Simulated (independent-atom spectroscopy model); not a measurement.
## Angle-resolved photoemission from 3.2 nm Bi₂Se₃ on SrTiO₃

Calculated: angle-resolved photoelectron peak ratio of a uniform film on a substrate, with effective attenuation lengths from TPP-2M inelastic mean free paths (nominal band gaps) corrected for elastic scattering by the single-scattering albedo, Dirac-Hartree-Slater cross sections, magic-angle geometry in the dipole approximation. Angles are from the surface normal. Film Bi₂Se₃ (6.17 g/cm³) on SrTiO₃ (5.12 g/cm³), photon energy 1486.7 eV, peaks Bi 4f7/2 (film) and O 1s (substrate).

Attenuation lengths: 2.34 nm for the film peak in the film, 1.79 nm for the substrate peak in the film and 1.58 nm in the substrate.

The ratio is R = R∞·[1 − exp(−d/(L_f cos θ))]/exp(−d/(L_s cos θ)), with L_f and L_s the first two lengths and R∞ = 1.572 the ratio of the bulk signals, which holds the third.

| emission angle (°) | film/substrate ratio |
| --- | --- |
| 0 | 6.98 |
| 10 | 7.22 |
| 20 | 8.05 |
| 30 | 9.79 |
| 40 | 13.4 |
| 45 | 16.8 |
| 50 | 22.2 |
| 55 | 32.0 |
